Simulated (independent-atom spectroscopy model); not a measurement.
Calculated: angle-resolved photoelectron peak ratio of a uniform film on a substrate, with effective attenuation lengths from TPP-2M inelastic mean free paths (nominal band gaps) corrected for elastic scattering by the single-scattering albedo, Dirac-Hartree-Slater cross sections, magic-angle geometry in the dipole approximation. Angles are from the surface normal. Film La₂O₃ (5.99 g/cm³) on MgO (3.58 g/cm³), photon energy 1486.7 eV, peaks La 3d5/2 (film) and Mg 1s (substrate).

Attenuation lengths: 1.14 nm for the film peak in the film, 0.496 nm for the substrate peak in the film and 0.545 nm in the substrate.

Task: The model is R = R∞·[1 − exp(−d/(L_f cos θ))]/exp(−d/(L_s cos θ)), with L_f and L_s the lengths of the film and substrate peaks in the film, and R∞ = 2.072 the ratio of the two bulk signals. How thick is the film?

```
emission angle (°)  film/substrate ratio
                 0                  6.05
                10                  6.28
                20                  7.04
                30                  8.66
                40                  12.1
                45                  15.2
                50                  20.5
                55                  29.9
```

Result: d = 0.85 nm. At normal emission 1 − exp(−d/L_f) = 0.526 and exp(−d/L_s) = 0.180, which gives R ≈ 6.05.
